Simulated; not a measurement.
Before relaxation, C put at a top Li site (LiPb, Pm-3m (No. 221), (1 1 0) face):

```xyz
9
Lattice="3.5761 0.0000 0.0000 0.0000 5.0574 0.0000 0.0000 0.0000 26.5861" Properties=species:S:1:pos:R:3 pbc="T T T"
Li    1.7881    0.0000    8.5000
Pb    0.0000    2.5287    8.5000
Li    1.7881    2.5287   11.0287
Pb    0.0000    0.0000   11.0287
Li    1.7881    0.0000   13.5155
Pb    0.0000    2.5287   13.7223
Li    1.7881    2.5287   16.1301
Pb    0.0000    0.0000   16.0636
C     1.7881    2.5287   18.1701
```

Computed with an electronic-structure code, DFT PBE, scalar-relativistic, plane waves, PAW. Settings: cutoff 420 eV, Γ-centred mesh 8×6×1 on the computed 9-atom cell, Gaussian smearing of 0.10 eV; no spin polarisation. The cell repeats along c with a dipole correction in the vacuum.

Atoms 1, 2, 3, 4 (counted from 1) are held. The cell is fixed. Force threshold 0.03 eV/Å.

```
step E − E_final (eV) largest force (eV/Å)
   1             1.120                 0.864
   2             0.900                 0.743
   3             0.688                 0.660
   4             0.490                 0.642
   5             0.306                 0.549
   6             0.168                 0.419
   7             0.085                 0.252
   8             0.046                 0.163
   9             0.022                 0.132
  10             0.005                 0.056
  11             0.000                 0.020
  12             0.000                 0.013
```

Problem. What is the final structure?

Solution.
```
CELL_PARAMETERS angstrom
3.57614 0.00000 0.00000
0.00000 5.05742 0.00000
0.00000 0.00000 26.58614
ATOMIC_POSITIONS crystal
Li 0.50000 0.00000 0.31972
Pb 0.00000 0.50000 0.31972
Li 0.50000 0.50000 0.41483
Pb 0.00000 0.00000 0.41483
Li 0.50000 0.00000 0.51163
Pb 0.00000 0.50000 0.50808
Li 0.50000 0.50000 0.59896
Pb 0.00000 0.00000 0.67681
C 0.50000 0.50000 0.67551
```

The end is the local minimum or symmetric point that this start leads to. Slab atoms move by up to 1.9 Å, so the face has restacked or been rebuilt, and the fall in energy includes that. The slab is only 7.6 Å thick, so the energy isn't converged with thickness.

Spin–orbit coupling is left out, which can shift energies with elements as heavy as these.

Wall-clock times: PBE cell relaxation (2 atoms), 3.5 s on 2 threads of Intel Xeon 6975P-C (Granite Rapids); PBE relaxation (2 runs, 8 to 9 atoms), 2.2 to 8 min each on one thread (processor not recorded). Launch command of the longest: `dft run input.yaml --threads 1 --pin off --max-ram 3072MiB --backend cpu --events-out ev --progress --plain --runs-dir out`. This isn't a like-for-like benchmark. Some hosts were shared with other jobs. The program was a development build.
